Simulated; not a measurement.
CmC, relaxed from a CuPt-type start to space group Fm-3m (read at 0.02 Å)

Method: PBE+U (U_eff = 4 eV on Cm 5f), scalar-relativistic; collinear spin; PAW, 420 eV, 10×10×10 k-mesh, Gaussian smearing of 0.05 eV. The datasets are the program's generated set soft_2.

```
Cm C
1.0
     1.83726    1.06074    3.00417
    -1.83726    1.06074    3.00417
     0.00000   -2.12148    3.00417
Cm C
1 1
Direct
  0.50000 0.50000 0.50000
  0.00000 0.00000 0.00000
```

This is a trial structure made by placing the elements on a prototype's sites, so it needn't be the stable form.

The geometry is fixed. Moments are started on Cm in several ways. q is the propagation vector of an order in a doubled cell, in units of this cell's reciprocal vectors; doubled cells take an equivalent mesh or are counted from a ferromagnetic run in the same cell, unless said otherwise. Energies count from the first row, the state in which the cell was relaxed.

The starts:
- ferromagnetic
- no spin polarisation
- antiparallel, q = (0, 0, 1/2)
- antiparallel, q = (0, 1/2, 1/2)
- antiparallel, q = (1/2, 1/2, 1/2)

Question: Which start ends lowest?

Answer: Lowest: ferromagnetic.

```json
{"start": "ferromagnetic", "largest typed moment (μB)": "7.22*", "ΔE (meV/atom)": "0.0", "gap on the mesh (eV)": "metal", "P (GPa)": "0.0", "final spin moments (μB)": "Cm 6.56; C -0.32"}
{"start": "no spin polarisation", "largest typed moment (μB)": "0.00", "ΔE (meV/atom)": "3296.2", "gap on the mesh (eV)": "metal", "P (GPa)": "-4.4", "final spin moments (μB)": "none"}
{"start": "antiparallel, q = (0, 0, 1/2)", "largest typed moment (μB)": "6.00*", "ΔE (meV/atom)": "17.2", "gap on the mesh (eV)": "metal", "P (GPa)": "1.2", "final spin moments (μB)": "Cm 6.59, -6.59"}
{"start": "antiparallel, q = (0, 1/2, 1/2)", "largest typed moment (μB)": "6.00*", "ΔE (meV/atom)": "25.7", "gap on the mesh (eV)": "metal", "P (GPa)": "1.1", "final spin moments (μB)": "Cm 6.58, -6.58; C 0.06, -0.06"}
{"start": "antiparallel, q = (1/2, 1/2, 1/2)", "largest typed moment (μB)": "6.00*", "ΔE (meV/atom)": "17.1", "gap on the mesh (eV)": "metal", "P (GPa)": "1.2", "final spin moments (μB)": "Cm 6.59, -6.59"}
```

A star marks runs that didn't start from the typed moments alone: they went on from the state of an earlier run.

The program noted a lower state or an instability beside: antiparallel, q = (0, 1/2, 1/2). The lower rows of the table may be what it saw.

The moments on the other atoms differ between rows, so the energies hold more than the order of the magnetic atoms.

The program marks the state without spin polarisation as possibly unstable.

The row without spin polarisation prices the pairing of the open shell's electrons, in one of several fillings that the shell can take under U, not a magnetic ordering energy.

Only orders that fit these small cells were tried, so the real crystal's order may be another.

No spin–orbit coupling, a notable omission for heavy elements. Site moments are of spin, integrated over atomic spheres.

The state of the open shells isn't shown to be the lowest.

Time and hardware: 7 of the runs behind this (inputs of 2 to 4 atoms) took 16 to 79 s of wall time each (median 64 s), on 2 threads (processor not recorded). Among them: PBE+U fixed-volume relaxation (2 atoms), 64 s; PBE+U single point (5 runs, 2 to 4 atoms), 16 to 79 s each. The times give a sense of scale, and aren't a controlled comparison. The program was a development build.
